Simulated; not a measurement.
Li:
```yaml
crystal:
  lattice:
    - [0.00000, 2.16116, 2.16116]
    - [2.16116, 0.00000, 2.16116]
    - [2.16116, 2.16116, 0.00000]
  atoms:
    - { symbol: Li, position: [0.00000, 0.00000, 0.00000] }
```

Relaxed with PBE. Special points in fractions of this cell's reciprocal vectors: Γ (0.000, 0.000, 0.000); X (0.500, 0.000, 0.500); U (0.625, 0.250, 0.625); K (0.375, 0.375, 0.750); L (0.500, 0.500, 0.500); W (0.500, 0.250, 0.750).

Task: List the band energies nearest the Fermi level at these points for DFT-PBE with PAW potentials.

Result: In eV from the Fermi level; about four levels below and three above (degenerate sets whole), none deeper than 8.9 eV; … stands for higher levels left out; points with the same levels are listed once.

```json
[
 {"k": "Γ", "below": "-3.55", "above": "…"},
 {"k": "X", "below": "–", "above": "1.56 4.74 …"},
 {"k": "U", "below": "–", "above": "2.55 3.09 …"},
 {"k": "L", "below": "–", "above": "0.01 2.95 …"},
 {"k": "W", "below": "–", "above": "3.53 3.53 …"}
]
```

Space group Fm-3m (fcc (Cu type)). The workflow started from a Materials Project entry (that database holds measured and hypothetical structures alike); the Crystallography Open Database files this formula in space group No. 225, but the cells were not matched. It is not the phase usual at ambient conditions (space group No. 229). Symmetry was held in the PBE relaxation; whether a distortion lowers the energy is not shown.

Potentials: the earlier of the program's two PAW sets.
